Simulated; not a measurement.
According to PBEsol (plane waves, PAW), TaMo in the orthorhombic phase (Cmcm; Ta on 4c, Mo on 4c) relaxes to a = 2.601 Å, b = 10.797 Å, c = 4.772 Å. Its formation energy from the elements is 0.26 eV/atom, with no fitted shifts.

Electronic character: metallic (no gap).

The start of the workflow was typed in or built on a structure type; neither database checked (COD, Materials Project) lists it. Whether it is the stable phase at ambient conditions was not checked. The PBEsol relaxation kept the symmetry of its start; its stability against distortions is not shown here. No spin polarisation was allowed. Its formation energy is positive at this level, so the cell may be metastable or incomplete. Axis ratios of metals converge slowly with the k-mesh, so a and c are less sure than the volume. The references are the lowest solids computed at this level, not always the standard phases. Scalar-relativistic: spin–orbit coupling is off unless named, which matters more the heavier the elements.

Potentials: the earlier of the program's two PAW sets. The files were generated under PBE; for other functionals the program regenerates the frozen cores, and for LDA and PBEsol the local potential too.
